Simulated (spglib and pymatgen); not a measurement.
# Zr$_{3}$N$_{4}$ structure problem

```
CELL_PARAMETERS angstrom
     -3.38759     3.38759     3.38759
      3.38759    -3.38759     3.38759
      3.38759     3.38759    -3.38759
ATOMIC_POSITIONS crystal
  Zr 0.87500 0.12500 0.75000
  Zr 0.62500 0.37500 0.25000
  Zr 0.75000 0.87500 0.12500
  Zr 0.25000 0.62500 0.37500
  Zr 0.12500 0.75000 0.87500
  Zr 0.37500 0.25000 0.62500
  N  0.63032 0.63032 0.63032
  N  0.36968 0.50000 0.00000
  N  0.50000 0.00000 0.86968
  N  0.00000 0.36968 0.50000
  N  0.86968 0.50000 0.00000
  N  0.13032 0.13032 0.13032
  N  0.00000 0.86968 0.50000
  N  0.50000 0.00000 0.36968
```

Problem. Compute the reciprocal basis b1, b2, b3 (a_i·b_j = 2π δ_ij).

Solution. rows in 1/Å:
```
0.0000  0.9274  0.9274
0.9274  0.0000  0.9274
0.9274  0.9274  0.0000
```

Zone volume 1.595 Å⁻³.

Problem. Reduce the Γ-centred 10×10×10 Monkhorst–Pack mesh by symmetry and time reversal: how many points are left?

Solution. 47 of 1000.

The structure is the DFT-relaxed one (GGA, GGA+U or r2SCAN) of Materials Project entry mp-11661. By spglib and pymatgen, symprec 0.01 Å.
